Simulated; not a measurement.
CuI:
```
CELL_PARAMETERS angstrom
      0.00000     2.93058     2.93058
      2.93058     0.00000     2.93058
      2.93058     2.93058     0.00000
ATOMIC_POSITIONS crystal
  Cu 0.75000 0.75000 0.75000
  I  0.00000 0.00000 0.00000
```

x, y and z are the axes in which the lattice vectors are written.

Give the high-frequency dielectric tensor and the Born effective charge tensors of the independent atoms from DFPT, the unnamed program at the LDA level (PAW).


ε∞:
```
6.82  0.00  0.00
0.00  6.82  0.00
0.00  0.00  6.82
```
Z* of atom 1 (Cu), rows: field, columns: displacement, in e:
```
0.96  0.00  0.00
0.00  0.96  0.00
0.00  0.00  0.96
```
Z* of atom 2 (I), rows: field, columns: displacement, in e:
```
-0.96   0.00   0.00
 0.00  -0.96   0.00
 0.00   0.00  -0.96
```


Space group F-43m (zinc blende). Symmetry was held in the LDA relaxation; phonons on a q-mesh show no instability. The run is not spin-polarised. Scalar-relativistic: spin–orbit coupling is off unless named, which matters more the heavier the elements.

Potentials: the earlier of the program's two PAW sets. The files were generated under PBE; for other functionals the program regenerates the frozen cores, and for LDA and PBEsol the local potential too.
